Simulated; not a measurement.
**Nb-93 nuclear quadrupole resonance in Ca2Nb2O6F**

Cell: a COD entry whose atoms were relaxed with PBE, the cell held.

Space group Fd-3m:1 (No. 227); a = 10.4205 Å.

| site | Wyckoff | site symmetry | x | y | z |
| --- | --- | --- | --- | --- | --- |
| Ca | 16d | .-3m | 0.1250 | 0.1250 | 0.6250 |
| Nb | 16c | .-3m | 0.6250 | 0.6250 | 0.1250 |
| O | 48f | 2.mm | 0.2943 | 0.5000 | 0.0000 |
| F | 8b | -43m | 0.0000 | 0.0000 | 0.5000 |

One atom of each set is listed; the run and its k-mesh use a cell of 22 atoms with edges of 7.37, 7.37, 7.37 Å.

Method: Kohn–Sham DFT, PBE, plane waves and PAW, scalar-relativistic, 420 eV cutoff, Γ-centred 6×6×6 k-points, Fermi–Dirac smearing 0.05 eV.

Nb-93: I = 9/2, Q = -320.0 mb (year-2017 value). Static lattice, zero field.

Question: The simulated lines lie at 2.89, 5.78, 8.67, 11.6 MHz. What are |C_Q|, η and |V_zz| at Nb?

Answer: For I = 9/2 and η = 0 the lines are |C_Q|/24 times 1, 2, 3 and 4; η shifts the lowest up most. Here |C_Q| = 69.4 MHz, η = 0.00 and |V_zz| = 8.96 × 10²¹ V/m². The calculation gives V_zz positive; the lines don't show the sign. The site has 6 O at 2.03 Å.

An axis of threefold or higher order runs through Nb, so V_zz lies along it and η is zero.

With no gap above 0.1 eV, as in a metal, the gradients can converge slowly in k. Without spin–orbit coupling (the program notes it for Nb) the gradients can shift by some per cent, and by up to a factor of two, as the program warns. Semilocal functionals can leave a metal where correlation in the d or f shell opens a gap in the real compound, and that would change the values at and beside Nb. The database positions were far from equilibrium, so the relaxed structure may not be the compound's real one.

The run behind this (22 atoms in its input) took 2.6 min of wall time on 2 threads of Intel Xeon at 2.5 GHz (Skylake/Cascade Lake), with a peak memory of 0.99 GiB. Command: `dft run input.yaml --threads 2 --pin off --max-ram 5120MiB --backend cpu --events-out ev --progress --plain --runs-dir out`. The host was shared with other jobs. The program was a development build.
